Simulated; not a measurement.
Cu3Au (Cu3Au type)

```xyz
4
Lattice="3.7348 0.0000 0.0000 0.0000 3.7348 0.0000 0.0000 0.0000 3.7348" Properties=species:S:1:pos:R:3 pbc="T T T"
Cu     0.0000     1.8674     1.8674
Cu     1.8674     0.0000     1.8674
Cu     1.8674     1.8674     0.0000
Au     0.0000     0.0000     0.0000
```

The slice is a {110} plane (indices of the conventional cell) through the point (0.500, 0.000, 0.500) (fractional), spanned by u = [100] and v = [011] in vectors of this cell: u (3.73 Å) and v (5.28 Å, at 90° to u). It covers one period; positions are fractions (u, v).

The numbers are results of r2SCAN (plane waves to 500 eV, PAW, scalar-relativistic), not measurements. k mesh 13×13×13. Inside the PAW spheres the values are not all-electron values, and peaks at nuclei hang on which shells count as valence. Cu3Au is run without spin polarisation. Cu3Au was relaxed with its symmetry unable to fall. Spin-orbit coupling is left out, though Au is heavy.

What is the ELF at the midpoint of the shortest Cu–Cu line in this plane (2.64 Å)?

0.20.

What is the valence density on the shortest Cu–Cu line in this plane (2.64 Å), at its midpoint?

0.23 e/Å³.

Sketch the valence electron density on this plane as a map.


```
|9988775533110000000000000000001133557788|
|7777664422110000000000000000001122446677|
|5555443311110000000000000000001111334455|
|3333221111000000000000000000000011112233|
|1111111100000000111111111100000000111111|
|1111000000000011111111111111000000000011|
|0000000000000011111111111111000000000000|
|1111000000000011111111111111000000000011|
|1111111100000000111111111100000000111111|
|3333221111000000000000000000000011112233|
|5555443311110000000000000000001111334455|
|7777664422110000000000000000001122446677|
|9988775533110000000000000000001133557788|
|9999775533110000000000000000001133557799|
|9988775533110000000000000000001133557788|
|7777664422110000000000000000001122446677|
|5555443311110000000000000000001111334455|
|3333221111000000000000000000000011112233|
|1111111100000000111111111100000000111111|
|1111000000000011111111111111000000000011|
|0000000000000011111111111111000000000000|
|1111000000000011111111111111000000000011|
|1111111100000000111111111100000000111111|
|3333221111000000000000000000000011112233|
|5555443311110000000000000000001111334455|
|7777664422110000000000000000001122446677|
|9988775533110000000000000000001133557788|
|9999775533110000000000000000001133557799|
```
Scale: ten equal steps from -0.87 (start of '0') to 1.85 (end of '9'), in the order '0123456789'. Values: log₁₀ of the valence density in e/Å³. The map has 20 points along u (two characters each, u = 0 at the left) and 28 along v (v = 0 in the bottom row). The scale is logarithmic, as a density can span decades between atoms and voids.
